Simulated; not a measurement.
A 4-atom cell of YTlO2 (R-3m) from a materials database, relaxed with r2SCAN, was run in a PAW code under altered settings. All numbers are computed, without spin polarisation but where a row says otherwise.

```xyz
4
Lattice="1.7393 1.0042 6.4432 -1.7393 1.0042 6.4432 0.0000 -2.0083 6.4432" Properties=species:S:1:pos:R:3 pbc="T T T"
Y     0.0000    0.0000    9.6648
Tl    0.0000    0.0000    0.0000
O     0.0000    0.0000   14.9939
O     0.0000    0.0000    4.3357
```

The base run's other keys:
```yaml
kpoints:
  mp_grid: { grid: [4, 4, 4] }
hamiltonian:
  xc: hse06
scf:
  occupations: { method: fixed }
  n_extra_bands: 5
```

It takes 14 iterations with 1311 plane waves at 420 eV and 13 k points, and leaves a mean stress of -0.15 GPa. The gap over this mesh is 2.282 eV. It ran on 4 threads of Arm Neoverse N1, on a shared host.

Outcomes, with energy and stress as changes against the base:

| setting | outcome | ΔF (meV/atom) | Δ mean stress (GPa) | gap on the mesh (eV) | iterations | wall time |
| --- | --- | --- | --- | --- | --- | --- |
| PBE hybrid, exx coeff 0.35, omega 0.3 1/Å | converged | – | -0.7 | 2.339 | 17 | 22 s |
| PBE hybrid, exx coeff 0.2, omega 0.1 1/Å | converged | – | +0.4 | 2.372 | 14 | 21 s |
| scf.n_extra_bands: 1 | converged | 0.0 | 0.0 | 2.282 | 16 | 22 s |

A dash marks a value that wasn't obtained or can't be compared. Stress is positive in compression. The base took 22 s.

- PBE hybrid, exx coeff 0.35, omega 0.3 1/Å. That is 35 % exact exchange, screened with ω = 0.3 1/Å, against HSE06's 25 % screened at 0.208 1/Å. The mean stress moves by -0.7 GPa and the gap on the mesh by +0.057 eV (to 2.339). Totals of different functionals aren't comparable.
- PBE hybrid, exx coeff 0.2, omega 0.1 1/Å. That is 20 % exact exchange, screened with ω = 0.1 1/Å, against HSE06's 25 % screened at 0.208 1/Å. The mean stress moves by +0.4 GPa and the gap on the mesh by +0.090 eV (to 2.372). Totals of different functionals aren't comparable. The program warns that on this mesh the truncation of the exchange isn't bounded, so part of the change can be an error of the mesh.

Within 1 meV an atom, 0.1 GPa and 0.005 eV of the base stay: scf.n_extra_bands: 1.

Spin-orbit coupling is left out; in compounds of Pb, Bi, Tl or Hg it can lower a gap by up to about 1 eV, split its edges or invert the bands.

The program warns that its thresholds are loose for a hybrid's stress.

The meshes of the hybrids are coarse, so their gaps aren't converged to the digits shown.
